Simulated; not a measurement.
Data:

PtAs2 (space group Pa-3)

```yaml
crystal:
  lattice:
    - [6.05844, 0.00000, 0.00000]
    - [0.00000, 6.05844, 0.00000]
    - [0.00000, 0.00000, 6.05844]
  atoms:
    - { symbol: As, position: [0.38339, 0.38339, 0.38339] }
    - { symbol: As, position: [0.61661, 0.61661, 0.61661] }
    - { symbol: As, position: [0.11661, 0.61661, 0.88339] }
    - { symbol: As, position: [0.88339, 0.38339, 0.11661] }
    - { symbol: As, position: [0.88339, 0.11661, 0.61661] }
    - { symbol: As, position: [0.11661, 0.88339, 0.38339] }
    - { symbol: As, position: [0.61661, 0.88339, 0.11661] }
    - { symbol: As, position: [0.38339, 0.11661, 0.88339] }
    - { symbol: Pt, position: [0.00000, 0.00000, 0.00000] }
    - { symbol: Pt, position: [0.50000, 0.00000, 0.50000] }
    - { symbol: Pt, position: [0.50000, 0.50000, 0.00000] }
    - { symbol: Pt, position: [0.00000, 0.50000, 0.50000] }
```

The atoms are displaced by Q × the pattern below (from a DFPT mode at Γ, largest move 1; Q in Å), at fixed cell. It is one choice among 3 degenerate patterns.

```tsv
atom	x	y	z
As1	0.002	0.040	0.217
As2	0.002	0.040	0.217
As3	0.002	0.040	-0.217
As4	0.002	0.040	-0.217
As5	-0.002	0.040	0.217
As6	-0.002	0.040	0.217
As7	-0.002	0.040	-0.217
As8	-0.002	0.040	-0.217
Pt9	0.126	-0.031	0.992
Pt10	0.126	-0.031	-0.992
Pt11	-0.126	-0.031	0.992
Pt12	-0.126	-0.031	-0.992
```

Calculation: PBE (plane waves to 420 eV, PAW, scalar-relativistic). k mesh 5×5×5 (Γ-centred), Fermi-Dirac smearing 0.05 eV. The energy includes the smearing's −TS. As the smearing reaches across the gap at some points, energies and forces of such displacements shift with the k mesh and the smearing. PtAs2 is run without spin polarisation. PtAs2 was relaxed with its symmetry unable to fall. Spin-orbit coupling is left out, though Pt is heavy. ΔE is measured from the undisplaced structure.

The scan covers Q from -0.180 to 0.180 Å in 13 points.

Question: Which space group does the distorted structure have?

Answer: Pca2_1 (No. 29), lowered from Pa-3.

Question: Is this a single well or a double well?

Answer: A single well with its minimum at or next to zero displacement.

Question: Is the energy the same for equal positive and negative displacements?

Answer: Even: the same for both signs.

Question: What is the energy change at Q = 0.180 Å?

Answer: 973 meV/cell.

Question: What harmonic wavenumber does the curvature at Q = 0 give?

Answer: 142 cm⁻¹.

(For displaced atoms, the force is minus the slope of the energy, and its curvature is a force constant, which sets phonon frequencies.)
